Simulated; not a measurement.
HfO₂:
```cif
data_Hf8O16
_chemical_formula_sum 'Hf8 O16'
_space_group_name_H-M_alt 'P 1'
_space_group_IT_number 1
_cell_length_a 5.04570
_cell_length_b 9.98148
_cell_length_c 5.21790
_cell_angle_alpha 90.000
_cell_angle_beta 90.000
_cell_angle_gamma 90.000
loop_
_space_group_symop_operation_xyz
  'x, y, z'
loop_
_atom_site_label
_atom_site_type_symbol
_atom_site_fract_x
_atom_site_fract_y
_atom_site_fract_z
_atom_site_occupancy
Hf1 Hf 0.75422 0.11530 0.46430 1
Hf2 Hf 0.24578 0.88470 0.53570 1
Hf3 Hf 0.74578 0.88470 0.96430 1
Hf4 Hf 0.25422 0.11530 0.03570 1
Hf5 Hf 0.25422 0.38470 0.53570 1
Hf6 Hf 0.74578 0.61530 0.46430 1
Hf7 Hf 0.24578 0.61530 0.03570 1
Hf8 Hf 0.75422 0.38470 0.96430 1
O1 O 0.99747 0.47678 0.26159 1
O2 O 0.00253 0.52322 0.73841 1
O3 O 0.50253 0.52322 0.76159 1
O4 O 0.49747 0.47678 0.23841 1
O5 O 0.49747 0.02322 0.73841 1
O6 O 0.50253 0.97678 0.26159 1
O7 O 0.00253 0.97678 0.23841 1
O8 O 0.99747 0.02322 0.76159 1
O9 O 0.62775 0.29034 0.62496 1
O10 O 0.37225 0.70966 0.37504 1
O11 O 0.87225 0.70966 0.12496 1
O12 O 0.12775 0.29034 0.87504 1
O13 O 0.12775 0.20966 0.37504 1
O14 O 0.87225 0.79034 0.62496 1
O15 O 0.37225 0.79034 0.87504 1
O16 O 0.62775 0.20966 0.12496 1
```

Relaxed with PBEsol.

**Question.** Which orbitals make up the states near the band edges in PBEsol in a plane-wave PAW code?

**Answer.** Top 1 eV of the valence band: O 2p 93 %. Bottom 1 eV of the conduction band: Hf 5d 85 %, O 2p 10 %. Projections are on Löwdin-orthogonalised atomic valence shells; empty p or d shells of many metals are not among them.

**Question.** Tabulate the density of states.

**Answer.** States/eV per cell of 24 atoms, in 0.25 eV bins, energy from the valence-band maximum.

```tsv
E (eV)	total	O 2p	Hf 5d	O 2s
-7.85	0.00	0.00	0.00	0.00
-7.60	0.00	0.00	0.00	0.00
-7.35	0.00	0.00	0.00	0.00
-7.10	0.00	0.00	0.00	0.00
-6.85	0.00	0.00	0.00	0.00
-6.60	0.00	0.00	0.00	0.00
-6.35	0.00	0.00	0.00	0.00
-6.10	0.00	0.00	0.00	0.00
-5.85	0.00	0.00	0.00	0.00
-5.60	0.01	0.01	0.00	0.00
-5.35	5.39	3.59	1.32	0.04
-5.10	9.97	6.78	2.32	0.09
-4.85	13.31	9.16	3.15	0.14
-4.60	16.00	11.09	3.97	0.16
-4.35	22.86	15.91	5.85	0.19
-4.10	22.54	15.85	5.69	0.19
-3.85	14.19	10.39	2.96	0.16
-3.60	14.87	11.17	2.77	0.19
-3.35	16.36	12.53	2.83	0.23
-3.10	17.94	13.81	2.98	0.27
-2.85	15.36	12.08	2.35	0.22
-2.60	14.34	11.45	2.03	0.22
-2.35	15.39	12.48	2.08	0.20
-2.10	19.91	16.37	2.62	0.21
-1.85	24.57	20.58	2.97	0.23
-1.60	18.16	15.52	1.90	0.14
-1.35	24.53	21.49	2.06	0.18
-1.10	20.43	18.32	1.37	0.13
-0.85	20.33	18.49	1.21	0.10
-0.60	23.91	22.06	1.19	0.11
-0.35	23.46	21.99	0.91	0.10
-0.10	10.16	9.70	0.24	0.03
0.15	0.00	0.00	0.00	0.00
0.40	0.00	0.00	0.00	0.00
0.65	0.00	0.00	0.00	0.00
0.90	0.00	0.00	0.00	0.00
1.15	0.00	0.00	0.00	0.00
1.40	0.00	0.00	0.00	0.00
1.65	0.00	0.00	0.00	0.00
1.90	0.00	0.00	0.00	0.00
2.15	0.00	0.00	0.00	0.00
2.40	0.00	0.00	0.00	0.00
2.65	0.00	0.00	0.00	0.00
2.90	0.00	0.00	0.00	0.00
3.15	0.00	0.00	0.00	0.00
3.40	0.00	0.00	0.00	0.00
3.65	0.00	0.00	0.00	0.00
3.90	0.00	0.00	0.00	0.00
4.15	0.09	0.01	0.08	0.00
4.40	4.53	0.38	3.94	0.04
4.65	7.56	0.77	6.46	0.08
4.90	14.18	1.58	11.92	0.20
5.15	12.82	1.30	10.83	0.21
5.40	21.51	2.11	18.28	0.36
5.65	9.21	1.20	7.43	0.18
5.90	18.21	2.41	14.43	0.41
6.15	18.70	2.65	14.42	0.60
6.40	15.63	2.21	12.05	0.53
6.65	10.60	1.24	8.20	0.53
6.90	13.53	1.39	10.13	1.03
7.15	11.41	1.31	8.20	0.92
7.40	8.36	1.17	5.52	0.71
7.65	12.47	1.93	8.16	0.97
7.90	11.70	1.90	7.48	0.86
8.15	6.98	1.13	4.42	0.58
8.40	21.67	3.14	14.34	2.11
8.65	13.58	2.02	8.96	1.31
8.90	17.42	2.90	11.12	1.61
```

Space group Pbca. The workflow started from a Materials Project entry (that database holds measured and hypothetical structures alike); the Crystallography Open Database files this formula in space group No. 61, but the cells were not matched. It is not the phase usual at ambient conditions (space group No. 14, 29). Symmetry was held in the PBEsol relaxation; its stability against distortions is not shown here. No spin polarisation was allowed. Scalar-relativistic: spin–orbit coupling is off unless named, which matters more the heavier the elements.

Potentials: the later of the program's two PAW sets.
